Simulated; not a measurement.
Input:

Input:
```yaml
crystal:
  lattice:
    - [5.6493419428, 0.0, 0.0]
    - [0.0, 5.6493419428, 0.0]
    - [0.0, 0.0, 5.6493419428]
  atoms:
    - { symbol: Ru, position: [0.0, 0.5, 0.5] }
    - { symbol: Ru, position: [0.5, 0.5, 0.0] }
    - { symbol: Ru, position: [0.5, 0.0, 0.5] }
    - { symbol: Ru, position: [0.0, 0.0, 0.0] }
    - { symbol: S, position: [0.3866789912, 0.1133210088, 0.8866789912] }
    - { symbol: S, position: [0.6133210088, 0.8866789912, 0.1133210088] }
    - { symbol: S, position: [0.1133210088, 0.8866789912, 0.3866789912] }
    - { symbol: S, position: [0.8866789912, 0.1133210088, 0.6133210088] }
    - { symbol: S, position: [0.8866789912, 0.3866789912, 0.1133210088] }
    - { symbol: S, position: [0.1133210088, 0.6133210088, 0.8866789912] }
    - { symbol: S, position: [0.6133210088, 0.6133210088, 0.6133210088] }
    - { symbol: S, position: [0.3866789912, 0.3866789912, 0.3866789912] }
kpoints:
  mp_grid: { grid: [5, 5, 5] }
basis: { xc_grid: 2 }
hamiltonian:
  xc: pbe
  pseudopotentials: { paw: { folder: ./paw }, kind: paw }
scf:
  occupations: { method: gaussian, width: 0.01 }
relax:
  f_tol: 0.01
  max_steps: 60
  cell: { stress_tol: 0.015 }
output: { eigenvalues: true }
```

Output (shortened):

```
Pseudopotential: Ru, paw, valence charge 16
Pseudopotential: S, paw, valence charge 6
Functional definition: PBE
Crystal: 12 atoms, lattice volume = 180.299 Å³
Basis set: ecut = 420 eV, 3575 PW (Γ), exchange–correlation on 80×80×80 points (8 copies of the dense FFT grid, shifted against one another)
Bands: 68, of which v1, the nominal top of the filled ones, is band 56 counted from 1 (55 counted from 0)
Symmetry: 24 space group operations
Space group: Pa-3 (ITA 205), of the structure as read, at distance tolerance 5.6e-5 Å
k-points: 11 of 125
SCF iter   1: F=—  HF=-30738.919894 eV  |F-HF|=—  |Δ(HF+E_count)|=         —  Δρ=6.75e-2  dr2=3.37e0  ethr=3.10e-3  ⟨swp⟩=7.7  Hψ=3432  notcnv=0
preconditioner: auto → Resta (q_TF=auto, 2.520 Å⁻¹)
SCF iter   2: F=—  HF=-30738.385271 eV  |F-HF|=—  |Δ(HF+E_count)|=   5.35e-1  Δρ=3.76e-2  dr2=1.15e0  ethr=3.01e-3  ⟨swp⟩=2.0  Hψ=943  notcnv=0  defer=50
SCF iter   3: F=—  HF=-30738.172666 eV  |F-HF|=—  |Δ(HF+E_count)|=   2.13e-1  Δρ=3.14e-3  dr2=1.71e-2  ethr=1.03e-3  ⟨swp⟩=3.1  Hψ=1223  notcnv=0  defer=50
SCF iter   4: F=—  HF=-30738.175528 eV  |F-HF|=—  |Δ(HF+E_count)|=   2.86e-3  Δρ=1.07e-3  dr2=1.68e-3  ethr=1.53e-5  ⟨swp⟩=3.1  Hψ=1461  notcnv=0  defer=50
SCF iter   5: F=—  HF=-30738.176155 eV  |F-HF|=—  |Δ(HF+E_count)|=   6.27e-4  Δρ=4.53e-4  dr2=3.80e-4  ethr=1.50e-6  ⟨swp⟩=2.0  Hψ=1352  notcnv=0  defer=50
SCF iter   6: F=—  HF=-30738.176104 eV  |F-HF|=—  |Δ(HF+E_count)|=   5.03e-5  Δρ=5.81e-5  dr2=4.88e-6  ethr=3.40e-7  ⟨swp⟩=2.6  Hψ=1171  notcnv=0  defer=50
SCF iter   7: F=—  HF=-30738.175839 eV  |F-HF|=—  |Δ(HF+E_count)|=   2.66e-4  Δρ=1.20e-5  dr2=2.14e-7  ethr=4.36e-9  ⟨swp⟩=2.1  Hψ=1240  notcnv=0  defer=50
SCF iter   8: F=-30738.175839 eV  HF=-30738.175839 eV  |F-HF|=3.65e-9  |Δ(HF+E_count)|=   2.19e-7  Δρ=2.63e-6  dr2=1.16e-8  ethr=8.93e-11  ⟨swp⟩=11.7  Hψ=3827  notcnv=0
SCF 1 converged in 8 iterations: F = -30738.175839 eV  dr2 = 1.16e-8
relax step   1: F+E_penalty+E_count = -30738.17583896 eV  Δ(F+E_penalty+E_count) = +0.000e0 eV  max|allowed force component| = 1.163e-3 eV/Å  Δτ_max = 0.0000 Å  P = -0.008 GPa  Ω = 180.299 Å³  (8 SCF iters, dr2 threshold 1.00e-7 eV, accepted)
Crystal: 12 atoms, lattice volume = 180.299 Å³
iter 1 solved again at ethr=1.46e-7 eV; its pass at ethr=3.10e-3 eV (dr2=1.63e-4 eV) is discarded
SCF iter   1: F=—  HF=-30738.176107 eV  |F-HF|=—  |Δ(HF+E_count)|=         —  Δρ=3.00e-6  dr2=1.22e-8  ethr=1.46e-7  ⟨swp⟩=4.4  Hψ=5888  notcnv=0
preconditioner: auto → Resta (q_TF=auto, 2.520 Å⁻¹)
SCF iter   2: F=—  HF=-30738.175839 eV  |F-HF|=—  |Δ(HF+E_count)|=   2.68e-4  Δρ=1.82e-6  dr2=6.53e-9  ethr=1.09e-11  ⟨swp⟩=4.5  Hψ=2132  notcnv=0
SCF iter   3: F=—  HF=-30738.175839 eV  |F-HF|=—  |Δ(HF+E_count)|=   1.34e-9  Δρ=9.72e-7  dr2=1.96e-9  ethr=5.83e-12  ⟨swp⟩=2.0  Hψ=1185  notcnv=0
SCF iter   4: F=—  HF=-30738.175839 eV  |F-HF|=—  |Δ(HF+E_count)|=  9.68e-10  Δρ=2.39e-7  dr2=8.29e-11  ethr=1.75e-12  ⟨swp⟩=2.0  Hψ=1188  notcnv=0
SCF iter   5: F=—  HF=-30738.175839 eV  |F-HF|=—  |Δ(HF+E_count)|=  3.64e-12  Δρ=1.47e-7  dr2=3.25e-11  ethr=1.00e-12  ⟨swp⟩=1.0  Hψ=748  notcnv=0
iter 6 did not close the SCF: its close was put off for the readings that it lacked (scf_convergence_deferred on its scf_iter line)
SCF iter   6: F=-30738.175839 eV  HF=-30738.175839 eV  |F-HF|=7.28e-12  |Δ(HF+E_count)|=  7.28e-12  Δρ=4.10e-8  dr2=2.41e-12  ethr=1.00e-12  ⟨swp⟩=1.0  Hψ=748  notcnv=0
iter 7 did not close the SCF: its close was put off for the readings that it lacked (scf_convergence_deferred on its scf_iter line)
SCF iter   7: F=-30738.175839 eV  HF=-30738.175839 eV  |F-HF|=3.64e-12  |Δ(HF+E_count)|=    0.00e0  Δρ=8.25e-9  dr2=5.96e-14  ethr=1.00e-12  ⟨swp⟩=1.0  Hψ=748  notcnv=0
iter 8 did not close the SCF: its close was put off for the readings that it lacked (scf_convergence_deferred on its scf_iter line)
SCF iter   8: F=-30738.175839 eV  HF=-30738.175839 eV  |F-HF|=1.09e-11  |Δ(HF+E_count)|=  1.46e-11  Δρ=3.30e-9  dr2=1.30e-14  ethr=1.00e-12  ⟨swp⟩=1.0  Hψ=748  notcnv=0
iter 9 did not close the SCF: its close was put off for the readings that it lacked (scf_convergence_deferred on its scf_iter line)
SCF iter   9: F=-30738.175839 eV  HF=-30738.175839 eV  |F-HF|=0.00e0  |Δ(HF+E_count)|=  7.28e-12  Δρ=1.37e-9  dr2=2.20e-15  ethr=1.00e-12  ⟨swp⟩=1.0  Hψ=748  notcnv=0
SCF iter  10: F=-30738.175839 eV  HF=-30738.175839 eV  |F-HF|=0.00e0  |Δ(HF+E_count)|=  3.64e-12  Δρ=5.91e-10  dr2=2.01e-16  ethr=1.00e-12  ⟨swp⟩=3.9  Hψ=2296  notcnv=0
SCF 2 converged in 10 iterations: F = -30738.175839 eV  dr2 = 2.01e-16
relax step   2: F+E_penalty+E_count = -30738.17583897 eV  Δ(F+E_penalty+E_count) = -2.023e-9 eV  max|allowed force component| = 1.164e-3 eV/Å  Δτ_max = 0.0000 Å  P = -0.008 GPa  Ω = 180.299 Å³  stress off target by 7.71e-3 GPa  SCF on the basis re-selected at …
basis re-selected at this cell: Δ(F+E_penalty+E_count) = -2.023e-9 eV, ΔP = +0.000 GPa vs the last step
the relaxation is at rest under the 24 symmetry operations that the run kept from its start: a minimum is not shown …
SCF converged after 10 iterations
Stability not checked: this state was not tested for a lower state beside it, because too few of the mixer's solves of this state at the end of the SCF gave a …
Free energy (F): -30738.175839 eV
Harris-Foulkes:  -30738.175839 eV  (|F-HF|=0.00e0)
Internal energy: -30738.175839 eV  (E = F + TS)
E sigma→0 (E₀):  -30738.175839 eV
Fermi energy:    13.263846 eV
--- Per-component energies (eV) ---
  E_band       = -535.691975
  E_kinetic    = 2704.235743
  E_local      = -8321.608064  (includes V_loc(G=0)·N_el)
  E_nonlocal   = 1928.587854
  E_hartree    = 2955.099674
  E_xc         = -1395.809802
  E_vxc        = -1528.648196  (∫ρ·V_xc dr)
  E_paw        = -18878.189948  (= ΣΔE_a)
  E_vpaw       = -1228.461339  (= ΣTr[D̂ρ^β])
  E_aug_tail   = 0.002680  (compensation charges beyond the density's cutoff)
  E_ewald      = -9730.493976
  E_smearing   =  0.000000  (= −TS)
  E_closure    =  0.000000  (closes the sum)
  Σ components = -30738.175839   (vs F -30738.175839, Δ=0.00e0)
  [band-id]    e_kinetic+e_local+e_nonlocal+2·e_hartree+e_vxc+e_vpaw+e_augmentation_tail = -535.691975   (vs E_band -535.691975, Δ=-7.76e-8)
--- Forces (eV/Å), atoms counted from 1 ---
  atom   1  Ru     0.00000000     0.00000000     0.00000000
  atom   2  Ru     0.00000000     0.00000000     0.00000000
  atom   3  Ru     0.00000000     0.00000000     0.00000000
  atom   4  Ru     0.00000000     0.00000000     0.00000000
  atom   5  S     -0.00116399     0.00116399    -0.00116399
  atom   6  S      0.00116399    -0.00116399     0.00116399
  atom   7  S      0.00116399    -0.00116399    -0.00116399
  atom   8  S     -0.00116399     0.00116399     0.00116399
  atom   9  S     -0.00116399    -0.00116399     0.00116399
  atom  10  S      0.00116399     0.00116399    -0.00116399
  atom  11  S      0.00116399     0.00116399     0.00116399
  atom  12  S     -0.00116399    -0.00116399    -0.00116399
  max |Σ_I F_I| component: 5.64e-18 eV/Å
--- Stress (GPa, compression-positive) ---
       -0.007709       0.000000       0.000000
        0.000000      -0.007709       0.000000
        0.000000       0.000000      -0.007709
  P = ⅓ Tr σ = -0.0077 GPa (-0.077 kbar)
--- Band table (eV; the first three rows and the last of 11) ---
  k-point 0: bands = ["-58.8537", "-58.8528", "-58.8528", "-58.8528", "-28.9802", "-28.9802", "-28.9802", "-28.9713", "-28.9713", "-28.9684", "-28.9684", "-28.9684", "-28.7534", "-28.7504", "-28.7504", "-28.7504", "-3.0317", "-1.5564", "-1.5564", "-1.5564", …
  k-point 1: bands = ["-58.8536", "-58.8529", "-58.8528", "-58.8528", "-28.9793", "-28.9793", "-28.9793", "-28.9722", "-28.9711", "-28.9692", "-28.9692", "-28.9687", "-28.7532", "-28.7507", "-28.7505", "-28.7505", "-2.8996", "-1.6931", "-1.5068", "-1.5033", …
  k-point 2: bands = ["-58.8534", "-58.8531", "-58.8528", "-58.8528", "-28.9776", "-28.9775", "-28.9771", "-28.9744", "-28.9710", "-28.9709", "-28.9703", "-28.9694", "-28.7525", "-28.7515", "-28.7506", "-28.7506", "-2.5398", "-2.0723", "-1.4179", "-1.4139", …
  k-point 10: bands = ["-58.8531", "-58.8530", "-58.8530", "-58.8530", "-28.9797", "-28.9790", "-28.9790", "-28.9785", "-28.9687", "-28.9687", "-28.9679", "-28.9679", "-28.7514", "-28.7512", "-28.7511", "-28.7511", "-1.7614", "-1.5500", "-1.5429", "-1.5429", …
--- Relaxed structure (1 steps of the walk, 1 accepted, 1 SCFs on fresh bases) ---
  F+E_penalty+E_count = -30738.17583897 eV   max|allowed force component| = 1.164e-3 eV/Å   (the final SCF, on the basis selected at the relaxed cell)
  cell:  # Å, volume = 180.2991 Å³
    - [5.6493419428, 0.0, 0.0]
    - [0.0, 5.6493419428, 0.0]
    - [0.0, 0.0, 5.6493419428]
  atoms:
    - { symbol: Ru, position: [0.0, 0.5, 0.5] }
    - { symbol: Ru, position: [0.5, 0.5, 0.0] }
    - { symbol: Ru, position: [0.5, 0.0, 0.5] }
    - { symbol: Ru, position: [0.0, 0.0, 0.0] }
    - { symbol: S, position: [0.3866789912, 0.1133210088, 0.8866789912] }
    - { symbol: S, position: [0.6133210088, 0.8866789912, 0.1133210088] }
    - { symbol: S, position: [0.1133210088, 0.8866789912, 0.3866789912] }
    - { symbol: S, position: [0.8866789912, 0.1133210088, 0.6133210088] }
    - { symbol: S, position: [0.8866789912, 0.3866789912, 0.1133210088] }
    - { symbol: S, position: [0.1133210088, 0.6133210088, 0.8866789912] }
    - { symbol: S, position: [0.6133210088, 0.6133210088, 0.6133210088] }
    - { symbol: S, position: [0.3866789912, 0.3866789912, 0.3866789912] }
```

Cost: very roughly 17 core-seconds on shared cores.

The cell was relaxed with PBE under the symmetry of its start. No spin polarisation was allowed. Spin–orbit coupling is left out wherever it is not named.

Potentials: the earlier of the program's two PAW sets.

The program is a plane-wave DFT code.
